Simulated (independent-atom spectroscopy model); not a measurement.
Simulated ion backscattering from a thin film (Rutherford cross sections with L'Ecuyer screening, mean atomic weights, no energy loss or resonances); ideal resolution, and atoms about as light as the ion give no peak. Conditions: 2 MeV ⁷Li ions, scattering angle 150°.

Problem. Which composition gives this spectrum?

```tsv
energy (keV)	relative intensity
162	0.46
343	4.7
1680	100.0
```

In this model the signal per atom, relative to the largest, is 0.00455 for the peak at 162, 0.0117 for the peak at 343, 1.00 for the peak at 1680.

A. Sm₂CO₅
B. Sm₂CO₃
C. Sm₂CO₄
D. SmCO₄

Solution. D. Assignments: 162 C, 343 O, 1680 Sm. Intensity over signal per atom gives C 0.46/0.00455 ≈ 100, O 4.7/0.0117 ≈ 400, Sm 100.0/1.00 ≈ 100, in the ratio 1 : 4 : 1.
